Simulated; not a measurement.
A run. Input:

Input:
```yaml
crystal:
  lattice:
    - [2.909425073, 0.0, 0.0]
    - [0.0, 2.909425073, 0.0]
    - [0.0, 0.0, 2.909425073]
  atoms:
    - { symbol: Be, position: [0.0, 0.0, 0.0] }
    - { symbol: Ag, position: [0.5, 0.5, 0.5] }
kpoints:
  mp_grid: { grid: [10, 10, 10] }
  band_path:
    path:
      - [[0.0, 0.0, 0.0], [0.0, 0.5, 0.0], [0.5, 0.5, 0.0], [0.0, 0.0, 0.0], [0.5, 0.5, 0.5], [0.0, 0.5, 0.0]]  # Γ-X-M-Γ-R-X
      - [[0.5, 0.5, 0.5], [0.5, 0.5, 0.0]]  # R-M
    npoints: 12
basis: { xc_grid: 2 }
hamiltonian:
  xc: pbesol
  pseudopotentials: { paw: { folder: ./paw }, kind: paw_fr }
magnetization: { noncollinear: true, spin_orbit: true }
scf:
  n_extra_bands: 13
  convergence: { dr2_threshold: 0.0000000001 }
  occupations: { method: gaussian, width: 0.05 }
output: { eigenvalues: true }
```

Output (shortened):

```
Pseudopotential: Be, paw, valence charge 2
Pseudopotential: Ag, paw, valence charge 19
Functional definition: PBEsol
non-collinear run that drives no moment, with spin-orbit …
Crystal: 2 atoms, lattice volume = 24.628 Å³
Basis set: ecut = 420 eV, 461 PW (Γ), exchange–correlation on 40×40×40 points (8 copies of the dense FFT grid, shifted against one another)
Bands: 34, of which v1, the nominal top of the filled ones, is band 21 counted from 1 (20 counted from 0)
Symmetry: 48 space group operations + 48 with time reversal
k-points: 56 of 1000
Projection manifold: j_resolved (fully-relativistic pseudo-atomic orbitals)
SCF iter   1: F=—  HF=-7616.072573 eV  |F-HF|=—  |Δ(HF+E_count)|=         —  Δρ=1.30e-1  dr2=5.27e0  dr2_m=0.00e0 (ungated)  ethr=3.10e-3  |M|=0.00e0 ∫|m|=0.00e0 μB  |m|>n=0.0e0 m-floor=0.0e0 τ_xc=0.0e0  β_m=0.30  ⟨swp⟩=6.7  Hψ=4785  notcnv=0  defer=46
preconditioner: auto → none
SCF iter   2: F=—  HF=-7614.825468 eV  |F-HF|=—  |Δ(HF+E_count)|=    1.25e0  Δρ=2.96e-2  dr2=7.23e-2  dr2_m=0.00e0 (ungated)  ethr=3.10e-3  |M|=0.00e0 ∫|m|=0.00e0 μB  |m|>n=0.0e0 m-floor=0.0e0 τ_xc=0.0e0  β_m=0.30  ⟨swp⟩=2.4  Hψ=1907  notcnv=0  defer=406
SCF iter   3: F=—  HF=-7614.795082 eV  |F-HF|=—  |Δ(HF+E_count)|=   3.04e-2  Δρ=1.68e-2  dr2=2.62e-2  dr2_m=0.00e0 (ungated)  ethr=3.44e-4  |M|=0.00e0 ∫|m|=0.00e0 μB  |m|>n=0.0e0 m-floor=0.0e0 τ_xc=0.0e0  β_m=0.54  ⟨swp⟩=3.0  Hψ=1846  notcnv=0  defer=406
SCF iter   4: F=—  HF=-7614.779557 eV  |F-HF|=—  |Δ(HF+E_count)|=   1.55e-2  Δρ=3.11e-3  dr2=1.55e-3  dr2_m=0.00e0 (ungated)  ethr=1.25e-4  |M|=0.00e0 ∫|m|=0.00e0 μB  |m|>n=0.0e0 m-floor=0.0e0 τ_xc=0.0e0  β_m=0.60  ⟨swp⟩=2.9  Hψ=1522  notcnv=0  defer=406
SCF iter   5: F=—  HF=-7614.778917 eV  |F-HF|=—  |Δ(HF+E_count)|=   6.40e-4  Δρ=2.16e-4  dr2=4.07e-6  dr2_m=0.00e0 (ungated)  ethr=7.39e-6  |M|=0.00e0 ∫|m|=0.00e0 μB  |m|>n=0.0e0 m-floor=0.0e0 τ_xc=0.0e0  β_m=0.75  ⟨swp⟩=2.1  Hψ=1246  notcnv=0  defer=406
SCF iter   6: F=—  HF=-7614.778918 eV  |F-HF|=—  |Δ(HF+E_count)|=   1.11e-6  Δρ=3.21e-5  dr2=2.50e-7  dr2_m=0.00e0 (ungated)  ethr=1.94e-8  |M|=0.00e0 ∫|m|=0.00e0 μB  |m|>n=0.0e0 m-floor=0.0e0 τ_xc=0.0e0  β_m=0.83  ⟨swp⟩=2.8  Hψ=1328  notcnv=0  defer=406
SCF iter   7: F=—  HF=-7614.778912 eV  |F-HF|=—  |Δ(HF+E_count)|=   6.68e-6  Δρ=5.37e-6  dr2=8.89e-9  dr2_m=0.00e0 (ungated)  ethr=1.19e-9  |M|=0.00e0 ∫|m|=0.00e0 μB  |m|>n=0.0e0 m-floor=0.0e0 τ_xc=0.0e0  β_m=0.91  ⟨swp⟩=2.3  Hψ=1092  notcnv=0  defer=406
SCF iter   8: F=—  HF=-7614.778912 eV  |F-HF|=—  |Δ(HF+E_count)|=   2.24e-9  Δρ=5.97e-7  dr2=1.29e-10  dr2_m=0.00e0 (ungated)  ethr=4.24e-11  |M|=0.00e0 ∫|m|=0.00e0 μB  |m|>n=0.0e0 m-floor=0.0e0 τ_xc=0.0e0  β_m=0.93  ⟨swp⟩=2.5  Hψ=1113  notcnv=0  defer=406
SCF iter   9: F=-7614.778912 eV  HF=-7614.778912 eV  |F-HF|=5.46e-12  |Δ(HF+E_count)|=  3.09e-11  Δρ=4.11e-8  dr2=6.02e-13  dr2_m=0.00e0 (ungated)  ethr=1.00e-12  |M|=0.00e0 ∫|m|=0.00e0 μB  |m|>n=0.0e0 m-floor=0.0e0 τ_xc=0.0e0  ⟨swp⟩=7.4  Hψ=3653  notcnv=0
SCF 1 converged in 9 iterations: F = -7614.778912 eV  dr2 = 6.02e-13
NSCF: frozen V_eff on 74 k-points
SCF converged after 9 iterations
Magnetization: |M| = 0.0000 μB,  M = (+0.0000, +0.0000, +0.0000) μB
Absolute magnetization: 0.0000 μB (∫|m|)
  site 0: m = (+0.0000, +0.0000, +0.0000) μB, |m| = 0.0000 μB  (R = 1.04 Å)
  site 1: m = (+0.0000, +0.0000, +0.0000) μB, |m| = 0.0000 μB  (R = 1.04 Å)
Free energy (F): -7614.778912 eV
Harris-Foulkes:  -7614.778912 eV  (|F-HF|=5.46e-12)
Internal energy: -7614.776332 eV  (E = F + TS)
E sigma→0 (E₀):  -7614.777622 eV
Entropy (-TS):   -0.002579 eV (-1.290 meV/atom)
Fermi energy:    15.184856 eV
--- Per-component energies (eV) ---
  E_band       = -276.795673
  E_kinetic    = 484.181715
  E_local      = -2522.377199  (includes V_loc(G=0)·N_el)
  E_nonlocal   = 37.374443
  E_hartree    = 1221.330804
  E_xc         = -178.333964
  E_vxc        = -221.771988  (∫ρ·V_xc dr)
  E_paw        = -3943.677718  (= ΣΔE_a)
  E_vpaw       = -496.864557  (= ΣTr[D̂ρ^β])
  E_aug_tail   = 0.000354  (compensation charges beyond the density's cutoff)
  E_ewald      = -2713.609240
  E_core_change = 0.334474  (= ΣΔE_core)
  E_smearing   = -0.002579  (= −TS)
  E_closure    = 0.000000  (closes the sum)
  Σ components = -7614.778912   (vs F -7614.778912, Δ=0.00e0)
  [band-id]    e_kinetic+e_local+e_nonlocal+2·e_hartree+e_vxc+e_vpaw+e_augmentation_tail = -276.795624   (vs E_band -276.795673, Δ=4.86e-5)
--- Band table (eV; the first three rows and the last of 56) ---
  k-point 0: bands = ["-77.8787", "-77.8787", "-44.8853", "-44.8853", "-39.7399", "-39.7399", "-39.7399", "-39.7399", "5.3411", "5.3411", "8.2942", "8.2942", "8.2942", "8.2942", "10.4352", "10.4352", "10.4352", "10.4352", "10.7758", "10.7758", "19.5192", …
  k-point 1: bands = ["-77.8782", "-77.8782", "-44.8870", "-44.8870", "-39.7455", "-39.7455", "-39.7392", "-39.7392", "5.5171", "5.5171", "8.3218", "8.3218", "8.3773", "8.3773", "10.3306", "10.3306", "10.3964", "10.3964", "10.7135", "10.7135", "18.8257", …
  k-point 2: bands = ["-77.8769", "-77.8769", "-44.8915", "-44.8915", "-39.7601", "-39.7601", "-39.7374", "-39.7374", "6.0107", "6.0107", "8.3948", "8.3948", "8.6182", "8.6182", "10.0766", "10.0766", "10.2183", "10.2183", "10.6458", "10.6458", "17.0746", …
  k-point 55: bands = ["-77.8632", "-77.8632", "-44.9366", "-44.9366", "-39.8130", "-39.8130", "-39.8130", "-39.8130", "7.7942", "7.7942", "7.7942", "7.7942", "8.0500", "8.0500", "11.3448", "11.3448", "11.3448", "11.3448", "18.8767", "18.8767", "19.0269", …
```

Cost: very roughly 10 core-seconds on shared cores.

Space group Pm-3m (CsCl type). The start of the workflow was typed in or built on a structure type; neither database checked (COD, Materials Project) lists it. Whether it is the stable phase at ambient conditions was not checked. Symmetry was held in the PBEsol relaxation; of distortions, only those at the zone centre were tested. The run is not spin-polarised.

Potentials: the earlier of the program's two PAW sets. The files were generated under PBE; for other functionals the program regenerates the frozen cores, and for LDA and PBEsol the local potential too.

The program is a plane-wave DFT code.
